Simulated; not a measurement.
A run. Input:

Input:
```yaml
crystal:
  lattice:
    - [2.0690014894, 1.1945385668, 9.847]
    - [-2.0690014894, 1.1945385668, 9.847]
    - [0.0, -2.3890771337, 9.847]
  atoms:
    - { symbol: Se, position: [0.0, 0.0, 0.0] }
    - { symbol: Bi, position: [0.601435, 0.601435, 0.601435] }
    - { symbol: Bi, position: [0.398565, 0.398565, 0.398565] }
    - { symbol: Se, position: [0.215429, 0.215429, 0.215429] }
    - { symbol: Se, position: [0.784571, 0.784571, 0.784571] }
    - { symbol: H, position: [0.165668, 0.165668, 0.165668] }
kpoints:
  mp_grid: { grid: [7, 7, 7] }
basis: { xc_grid: 2 }
hamiltonian:
  xc: pbe
  dispersion: d3bj
  pseudopotentials: { kind: paw }
scf:
  occupations: { method: gaussian, width: 0.05 }
relax:
  f_tol: 0.02
  max_steps: 150
  cell: {}
output: { eigenvalues: true }
```

Output (shortened):

```
basis.fft_grid_basis auto: the FFT boxes are laid along the combinations [[1, 0, -1], [0, 1, -1], [0, 0, 1]] of the cell's own vectors, 4.138, 4.138 and 10.133 …
Pseudopotential: Se, paw, valence charge 16
Pseudopotential: Bi, paw, valence charge 15
Pseudopotential: H, paw, valence charge 1
Functional definition: PBE
Crystal: 6 atoms, lattice volume = 146.021 Å³
Basis set: ecut = 420 eV, 2811 PW (Γ), FFT grids on a1−a3, a2−a3, a3, exchange–correlation on 60×60×144 points (8 copies of the dense FFT grid, shifted against one another)
Bands: 48, of which v1, the nominal top of the filled ones, is band 40 counted from 1 (39 counted from 0)
Symmetry: 6 space group operations
Space group: R3m (ITA 160), of the structure as read, at distance tolerance 5.3e-5 Å
k-points: 44 of 343 (time reversal used)
SCF 1 converged in 8 iterations: F = -41218.671325 eV  dr2 = 4.09e-8
relax step   1: F+E_penalty+E_count = -41218.67132482 eV  Δ(F+E_penalty+E_count) = +0.000e0 eV  max|allowed force component| = 1.238e0 eV/Å  Δτ_max = 0.0000 Å  P = +3.283 GPa  Ω = 146.021 Å³  (8 SCF iters, dr2 threshold 1.00e-7 eV, accepted)
Crystal: 6 atoms, lattice volume = 153.593 Å³
Basis set: ecut = 420 eV, 2985 PW (Γ), FFT grids on a1−a3, a2−a3, a3, exchange–correlation on 60×60×144 points (8 copies of the dense FFT grid, shifted against one another)
SCF 2 converged in 10 iterations: F = -41218.776588 eV  dr2 = 1.32e-7
relax step   2: F+E_penalty+E_count = -41218.77658823 eV  Δ(F+E_penalty+E_count) = -1.053e-1 eV  max|allowed force component| = 9.209e-1 eV/Å  Δτ_max = 0.1952 Å  P = -1.012 GPa  Ω = 153.593 Å³  energy of the carried Pulay correction = -1.676e-3 eV  (10 SCF …
Crystal: 6 atoms, lattice volume = 152.461 Å³
Basis set: ecut = 420 eV, 2913 PW (Γ), FFT grids on a1−a3, a2−a3, a3, exchange–correlation on 60×60×144 points (8 copies of the dense FFT grid, shifted against one another)
SCF 3 converged in 8 iterations: F = -41218.842372 eV  dr2 = 4.16e-7
relax step   3: F+E_penalty+E_count = -41218.84237162 eV  Δ(F+E_penalty+E_count) = -6.578e-2 eV  max|allowed force component| = 2.969e-1 eV/Å  Δτ_max = 0.0599 Å  P = -0.083 GPa  Ω = 152.461 Å³  energy of the carried Pulay correction = -1.431e-3 eV  (8 SCF …
Crystal: 6 atoms, lattice volume = 152.108 Å³
Basis set: ecut = 420 eV, 2901 PW (Γ), FFT grids on a1−a3, a2−a3, a3, exchange–correlation on 60×60×144 points (8 copies of the dense FFT grid, shifted against one another)
SCF 4 converged in 6 iterations: F = -41218.845573 eV  dr2 = 3.89e-7
relax step   4: F+E_penalty+E_count = -41218.84557328 eV  Δ(F+E_penalty+E_count) = -3.202e-3 eV  max|allowed force component| = 6.782e-2 eV/Å  Δτ_max = 0.0122 Å  P = +0.028 GPa  Ω = 152.108 Å³  energy of the carried Pulay correction = -1.354e-3 eV  (6 SCF …
Crystal: 6 atoms, lattice volume = 151.859 Å³
SCF 5 converged in 6 iterations: F = -41218.846045 eV  dr2 = 8.37e-8
relax step   5: F+E_penalty+E_count = -41218.84604500 eV  Δ(F+E_penalty+E_count) = -4.717e-4 eV  max|allowed force component| = 1.029e-2 eV/Å  Δτ_max = 0.0079 Å  P = -0.003 GPa  Ω = 151.859 Å³  energy of the carried Pulay correction = -1.300e-3 eV  (6 SCF …
Crystal: 6 atoms, lattice volume = 151.463 Å³
SCF 6 converged in 8 iterations: F = -41218.846593 eV  dr2 = 3.42e-9
relax step   6: F+E_penalty+E_count = -41218.84659338 eV  Δ(F+E_penalty+E_count) = -5.484e-4 eV  max|allowed force component| = 3.714e-2 eV/Å  Δτ_max = 0.0100 Å  P = -0.023 GPa  Ω = 151.463 Å³  energy of the carried Pulay correction = -1.213e-3 eV  (8 SCF …
Crystal: 6 atoms, lattice volume = 145.580 Å³
Basis set: ecut = 420 eV, 2843 PW (Γ), FFT grids on a1−a3, a2−a3, a3, exchange–correlation on 60×60×144 points (8 copies of the dense FFT grid, shifted against one another)
SCF 7 converged in 8 iterations: F = -41218.813720 eV  dr2 = 6.36e-9
relax step   7: F+E_penalty+E_count = -41218.81371985 eV  Δ(F+E_penalty+E_count) = +3.287e-2 eV  max|allowed force component| = 5.487e-1 eV/Å  Δτ_max = 0.1329 Å  P = -0.414 GPa  Ω = 145.580 Å³  energy of the carried Pulay correction = +1.005e-4 eV  (8 SCF …
Crystal: 6 atoms, lattice volume = 151.226 Å³
SCF 8 converged in 13 iterations: F = -41218.847092 eV  dr2 = 1.02e-11
relax step   8: F+E_penalty+E_count = -41218.84709235 eV  Δ(F+E_penalty+E_count) = -4.990e-4 eV  max|allowed force component| = 6.080e-2 eV/Å  Δτ_max = 0.0031 Å  P = -0.027 GPa  Ω = 151.226 Å³  energy of the carried Pulay correction = -1.161e-3 eV  (13 SCF iters, accepted)
Crystal: 6 atoms, lattice volume = 150.639 Å³
Basis set: ecut = 420 eV, 2877 PW (Γ), FFT grids on a1−a3, a2−a3, a3, exchange–correlation on 60×60×144 points (8 copies of the dense FFT grid, shifted against one another)
SCF 9 converged in 7 iterations: F = -41218.848269 eV  dr2 = 3.73e-8
relax step   9: F+E_penalty+E_count = -41218.84826935 eV  Δ(F+E_penalty+E_count) = -1.177e-3 eV  max|allowed force component| = 1.770e-2 eV/Å  Δτ_max = 0.0149 Å  P = +0.032 GPa  Ω = 150.639 Å³  energy of the carried Pulay correction = -1.032e-3 eV  (7 SCF …
Crystal: 6 atoms, lattice volume = 148.701 Å³
Basis set: ecut = 420 eV, 2879 PW (Γ), FFT grids on a1−a3, a2−a3, a3, exchange–correlation on 60×60×144 points (8 copies of the dense FFT grid, shifted against one another)
SCF 10 converged in 9 iterations: F = -41218.855312 eV  dr2 = 1.27e-8
relax step  10: F+E_penalty+E_count = -41218.85531183 eV  Δ(F+E_penalty+E_count) = -7.042e-3 eV  max|allowed force component| = 8.083e-2 eV/Å  Δτ_max = 0.0346 Å  P = +0.015 GPa  Ω = 148.701 Å³  energy of the carried Pulay correction = -6.030e-4 eV  (9 SCF …
Crystal: 6 atoms, lattice volume = 148.816 Å³
SCF 11 converged in 5 iterations: F = -41218.855916 eV  dr2 = 3.63e-7
relax step  11: F+E_penalty+E_count = -41218.85591603 eV  Δ(F+E_penalty+E_count) = -6.042e-4 eV  max|allowed force component| = 6.061e-2 eV/Å  Δτ_max = 0.0126 Å  P = +0.057 GPa  Ω = 148.816 Å³  energy of the carried Pulay correction = -6.287e-4 eV  (5 SCF …
Crystal: 6 atoms, lattice volume = 148.619 Å³
Basis set: ecut = 420 eV, 2891 PW (Γ), FFT grids on a1−a3, a2−a3, a3, exchange–correlation on 60×60×144 points (8 copies of the dense FFT grid, shifted against one another)
SCF 12 converged in 6 iterations: F = -41218.856500 eV  dr2 = 6.93e-8
relax step  12: F+E_penalty+E_count = -41218.85649988 eV  Δ(F+E_penalty+E_count) = -5.839e-4 eV  max|allowed force component| = 4.897e-3 eV/Å  Δτ_max = 0.0049 Å  P = +0.018 GPa  Ω = 148.619 Å³  energy of the carried Pulay correction = -5.848e-4 eV  (6 SCF …
Crystal: 6 atoms, lattice volume = 149.006 Å³
SCF 13 converged in 10 iterations: F = -41218.856241 eV  dr2 = 3.12e-11
relax step  13: F+E_penalty+E_count = -41218.85624128 eV  Δ(F+E_penalty+E_count) = +2.586e-4 eV  max|allowed force component| = 2.299e-2 eV/Å  Δτ_max = 0.0055 Å  P = -0.014 GPa  Ω = 149.006 Å³  energy of the carried Pulay correction = -6.711e-4 eV  (10 SCF …
Crystal: 6 atoms, lattice volume = 148.799 Å³
Basis set: ecut = 420 eV, 2903 PW (Γ), FFT grids on a1−a3, a2−a3, a3, exchange–correlation on 60×60×144 points (8 copies of the dense FFT grid, shifted against one another)
SCF 14 converged in 10 iterations: F = -41218.856476 eV  dr2 = 1.43e-11
relax step  14: F+E_penalty+E_count = -41218.85647639 eV  Δ(F+E_penalty+E_count) = +2.349e-5 eV  max|allowed force component| = 2.472e-3 eV/Å  Δτ_max = 0.0030 Å  P = -0.003 GPa  Ω = 148.799 Å³  energy of the carried Pulay correction = -6.249e-4 eV  (10 SCF iters, accepted)
Crystal: 6 atoms, lattice volume = 148.799 Å³
SCF 15 converged in 8 iterations: F = -41218.857153 eV  dr2 = 3.61e-11
relax step  15: F+E_penalty+E_count = -41218.85715292 eV  Δ(F+E_penalty+E_count) = -6.765e-4 eV  max|allowed force component| = 3.114e-3 eV/Å  Δτ_max = 0.0000 Å  P = -0.005 GPa  Ω = 148.799 Å³  stress off target by 7.67e-3 GPa  SCF on the basis re-selected at …
SCF converged after 8 iterations
Free energy (F): -41218.857153 eV
Harris-Foulkes:  -41218.857153 eV  (|F-HF|=2.91e-11)
Internal energy: -41218.853292 eV  (E = F + TS)
E sigma→0 (E₀):  -41218.855222 eV
Entropy (-TS):   -0.003861 eV (-0.644 meV/atom)
Fermi energy:    9.248687 eV
--- Per-component energies (eV) ---
  E_band       = -1377.356409
  E_kinetic    = 970.100232
  E_local      = -10641.584669  (includes V_loc(G=0)·N_el)
  E_nonlocal   = -661.969381
  E_hartree    = 4733.501440
  E_xc         = -624.932240
  E_vxc        = -595.173956  (∫ρ·V_xc dr)
  E_paw        = -27059.897731  (= ΣΔE_a)
  E_vpaw       = 84.272147  (= ΣTr[D̂ρ^β])
  E_aug_tail   = -0.003689  (compensation charges beyond the density's cutoff)
  E_ewald      = -7932.048457
  E_disp       = -2.018796  (pairwise vdW)
  E_smearing   = -0.003861  (= −TS)
  E_closure    = 0.000000  (closes the sum)
  Σ components = -41218.857153   (vs F -41218.857153, Δ=0.00e0)
--- Forces (eV/Å), atoms counted from 1 ---
  atom   1  Se     0.00000000     0.00000000    -0.00055823
  atom   2  Bi     0.00000000     0.00000000     0.00131205
  atom   3  Bi     0.00000000     0.00000000    -0.00174264
  atom   4  Se     0.00000000     0.00000000    -0.00311378
  atom   5  Se     0.00000000     0.00000000     0.00235569
  atom   6  H      0.00000000     0.00000000     0.00174537
  max |Σ_I F_I| component: 1.54e-6 eV/Å
--- Stress (GPa, compression-positive) ---
       -0.007666       0.000000       0.000000
        0.000000      -0.007666       0.000000
        0.000000       0.000000      -0.000232
  P = ⅓ Tr σ = -0.0052 GPa (-0.052 kbar)
--- Band table (eV; the first three rows and the last of 44) ---
  k-point 0: bands = ["-39.0854", "-39.0370", "-39.0370", "-38.9240", "-38.9240", "-38.8330", "-38.8220", "-38.8220", "-38.7837", "-38.7837", "-38.7784", "-38.7784", "-38.7706", "-38.7706", "-38.7669", "-14.5106", "-14.4864", "-14.4864", "-14.4707", …
  k-point 1: bands = ["-39.0854", "-39.0370", "-39.0370", "-38.9240", "-38.9239", "-38.8330", "-38.8221", "-38.8220", "-38.7837", "-38.7837", "-38.7784", "-38.7784", "-38.7706", "-38.7706", "-38.7668", "-14.5078", "-14.4908", "-14.4866", "-14.4710", …
  k-point 2: bands = ["-39.0854", "-39.0371", "-39.0370", "-38.9239", "-38.9238", "-38.8330", "-38.8221", "-38.8221", "-38.7837", "-38.7836", "-38.7784", "-38.7783", "-38.7707", "-38.7706", "-38.7668", "-14.5043", "-14.4988", "-14.4878", "-14.4707", …
  k-point 43: bands = ["-39.0854", "-39.0370", "-39.0370", "-38.9240", "-38.9239", "-38.8330", "-38.8221", "-38.8220", "-38.7837", "-38.7837", "-38.7784", "-38.7784", "-38.7706", "-38.7706", "-38.7668", "-14.5078", "-14.4908", "-14.4866", "-14.4710", …
--- Relaxed structure (14 steps of the walk, 12 accepted, 1 SCFs on fresh bases) ---
  F+E_penalty+E_count = -41218.85715292 eV   max|allowed force component| = 3.114e-3 eV/Å   (the final SCF, on the basis selected at the relaxed cell)
  cell:  # Å, volume = 148.7987 Å³
    - [2.036423541132317, 1.175729679639304, 10.357914641951785]
    - [-2.036423541132317, 1.175729679639304, 10.357914641951785]
    - [0.0, -2.3514593593312005, 10.357914641945817]
  atoms:
    - { symbol: Se, position: [0.0008880065321512583, 0.0008880065321512583, 0.0008880065321512572] }
    - { symbol: Bi, position: [0.6049225317762806, 0.6049225317762806, 0.6049225317762806] }
    - { symbol: Bi, position: [0.3986990321048375, 0.3986990321048375, 0.3986990321048375] }
    - { symbol: Se, position: [0.2128817759937349, 0.2128817759937349, 0.21288177599373492] }
    - { symbol: Se, position: [0.7851317086404908, 0.7851317086404908, 0.785131708640491] }
    - { symbol: H, position: [0.16314494495250492, 0.16314494495250492, 0.16314494495250495] }
```

Cost: about 8 core-minutes (a rough figure) on shared cores.

The start of the workflow was typed in or built on a structure type; neither database checked (COD, Materials Project) lists it. Whether it is the stable phase at ambient conditions was not checked. Symmetry was held in the PBE+D3(BJ) relaxation; whether a distortion lowers the energy is not shown. Spin–orbit coupling is left out wherever it is not named.

Potentials: the later of the program's two PAW sets.

The program is a plane-wave DFT code.
